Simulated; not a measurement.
A run. Input:

Input:
```yaml
crystal:
  lattice:
    - [-1.9268181321, 1.9268181321, 1.9268181321]
    - [1.9268181321, -1.9268181321, 1.9268181321]
    - [1.9268181321, 1.9268181321, -1.9268181321]
  atoms:
    - { symbol: Tl, position: [0.0, 0.0, 0.0] }
kpoints:
  mp_grid: { grid: [15, 15, 15] }
  band_path:
    path:
      - [[0.0, 0.0, 0.0], [0.5, -0.5, 0.5], [0.0, 0.0, 0.5], [0.0, 0.0, 0.0], [0.25, 0.25, 0.25], [0.5, -0.5, 0.5]]  # Γ-H-N-Γ-P-H
      - [[0.25, 0.25, 0.25], [0.0, 0.0, 0.5]]  # P-N
    npoints: 18
basis: { xc_grid: 2 }
hamiltonian:
  xc: pbesol
  pseudopotentials: { kind: paw }
scf:
  n_extra_bands: 8
  convergence: { dr2_threshold: 0.0000000001 }
  occupations: { method: gaussian, width: 0.1 }
checkpoint: { write: metal.run }
output:
  forces: true
  stress: true
  eigenvalues: true
  cutoff_correction: 700 eV
  dos:
    e_range: [-15.0, 12.0]
    de: 0.05
    nscf_kmesh: { grid: [23, 23, 23] }
    projected: { site_lists: { cell: [Tl] } }
```

Output (shortened):

```
Pseudopotential: Tl, paw, valence charge 13
Functional definition: PBEsol
Crystal: 1 atoms, lattice volume = 28.614 Å³
Basis set: ecut = 420 eV, 555 PW (Γ), exchange–correlation on 48×48×48 points (8 copies of the dense FFT grid, shifted against one another)
Bands: 15, of which v1, the nominal top of the filled ones, is band 7 counted from 1 (6 counted from 0)
Symmetry: 48 space group operations
Space group: Im-3m (ITA 229), of the structure as read, at distance tolerance 3.1e-5 Å
k-points: 120 of 3375
SCF iter   1: F=—  HF=-11295.672693 eV  |F-HF|=—  |Δ(HF+E_count)|=         —  Δρ=2.63e-3  dr2=2.15e-3  ethr=1.77e-3  ⟨swp⟩=5.4  Hψ=10483  notcnv=0  defer=139
preconditioner: auto → Kerker (q_TF=auto, 2.392 Å⁻¹)
SCF iter   2: F=—  HF=-11295.671470 eV  |F-HF|=—  |Δ(HF+E_count)|=   1.22e-3  Δρ=1.23e-3  dr2=6.21e-4  ethr=1.66e-5  ⟨swp⟩=2.2  Hψ=3453  notcnv=0  defer=170
SCF iter   3: F=—  HF=-11295.671220 eV  |F-HF|=—  |Δ(HF+E_count)|=   2.50e-4  Δρ=2.73e-4  dr2=1.62e-5  ethr=4.78e-6  ⟨swp⟩=2.4  Hψ=2315  notcnv=0  defer=170
SCF iter   4: F=—  HF=-11295.671217 eV  |F-HF|=—  |Δ(HF+E_count)|=   3.09e-6  Δρ=1.24e-4  dr2=6.70e-6  ethr=1.25e-7  ⟨swp⟩=2.6  Hψ=2232  notcnv=0  defer=170
SCF iter   5: F=—  HF=-11295.671219 eV  |F-HF|=—  |Δ(HF+E_count)|=   1.58e-6  Δρ=4.19e-5  dr2=6.42e-7  ethr=5.16e-8  ⟨swp⟩=2.0  Hψ=2077  notcnv=0  defer=170
SCF iter   6: F=—  HF=-11295.671219 eV  |F-HF|=—  |Δ(HF+E_count)|=   2.03e-7  Δρ=1.12e-5  dr2=3.39e-8  ethr=4.94e-9  ⟨swp⟩=2.3  Hψ=2135  notcnv=0  defer=170
SCF iter   7: F=—  HF=-11295.671219 eV  |F-HF|=—  |Δ(HF+E_count)|=   5.74e-9  Δρ=4.02e-6  dr2=5.10e-9  ethr=2.61e-10  ⟨swp⟩=1.1  Hψ=1525  notcnv=0  defer=170
SCF iter   8: F=-11295.671219 eV  HF=-11295.671219 eV  |F-HF|=3.27e-11  |Δ(HF+E_count)|=   1.60e-9  Δρ=3.49e-7  dr2=4.83e-11  ethr=1.00e-12  ⟨swp⟩=7.1  Hψ=8389  notcnv=0
SCF 1 converged in 8 iterations: F = -11295.671219 eV  dr2 = 4.83e-11
NSCF: frozen V_eff on 110 k-points
NSCF: frozen V_eff on 364 k-points
SCF converged after 8 iterations
Free energy (F): -11295.671219 eV
Harris-Foulkes:  -11295.671219 eV  (|F-HF|=3.27e-11)
Internal energy: -11295.668201 eV  (E = F + TS)
E sigma→0 (E₀):  -11295.669710 eV
Entropy (-TS):   -0.003018 eV (-3.018 meV/atom)
Estimated correction to a cutoff of 700 eV: -0.001253 eV
Fermi energy:    10.285485 eV
--- Per-component energies (eV) ---
  E_band       = 5.981022
  E_kinetic    = 333.601023
  E_local      = -875.257928  (includes V_loc(G=0)·N_el)
  E_nonlocal   = 319.125317
  E_hartree    = 322.183580
  E_xc         = -228.909762
  E_vxc        = -142.371586  (∫ρ·V_xc dr)
  E_paw        = -10017.375508  (= ΣΔE_a)
  E_vpaw       = -273.482780  (= ΣTr[D̂ρ^β])
  E_aug_tail   = 0.000034  (compensation charges beyond the density's cutoff)
  E_ewald      = -1149.073223
  E_core_change = 0.038265  (= ΣΔE_core)
  E_smearing   = -0.003018  (= −TS)
  E_closure    = 0.000000  (closes the sum)
  Σ components = -11295.671219   (vs F -11295.671219, Δ=0.00e0)
  [band-id]    e_kinetic+e_local+e_nonlocal+2·e_hartree+e_vxc+e_vpaw+e_augmentation_tail = 5.981241   (vs E_band 5.981022, Δ=2.18e-4)
--- Forces (eV/Å), atoms counted from 1 ---
  atom   1  Tl     0.00000000     0.00000000     0.00000000
  max |Σ_I F_I| component: 0.0 eV/Å
--- Stress (GPa, compression-positive) ---
        0.000016       0.000000       0.000000
        0.000000       0.000016       0.000000
        0.000000       0.000000       0.000016
  P = ⅓ Tr σ = 0.0000 GPa (0.000 kbar)
--- Band table (eV; the first three rows and the last of 120) ---
  k-point 0: bands = ["-1.4016", "-1.4016", "-1.4016", "-0.9663", "-0.9663", "0.1627", "21.0569", "21.0569", "21.0569", "22.5078", "22.5078", "22.5078", "25.9264", "25.9264", "25.9365"]
  k-point 1: bands = ["-1.4098", "-1.3958", "-1.3729", "-0.9753", "-0.9664", "0.2637", "19.9416", "20.6686", "20.8197", "22.1249", "22.4251", "22.4756", "26.2186", "26.3996", "26.4456"]
  k-point 2: bands = ["-1.4329", "-1.3868", "-1.2908", "-0.9984", "-0.9666", "0.5730", "17.7490", "19.7744", "20.1592", "21.6003", "22.2262", "22.6713", "26.2714", "27.3936", "27.5674"]
  k-point 119: bands = ["-1.6069", "-1.6005", "-0.7616", "-0.7616", "-0.7569", "8.4142", "11.6851", "11.7016", "11.7016", "16.7169", "16.9854", "28.3026", "31.6877", "31.6877", "31.7118"]
```

Cost: very roughly 9 core-seconds on shared cores.

This is a known high-temperature phase of the composition, computed here at zero pressure and temperature. Symmetry was held in the PBEsol relaxation; whether a distortion lowers the energy is not shown. Spin–orbit coupling is left out wherever it is not named.

Potentials: the later of the program's two PAW sets.

The program is a plane-wave DFT code.
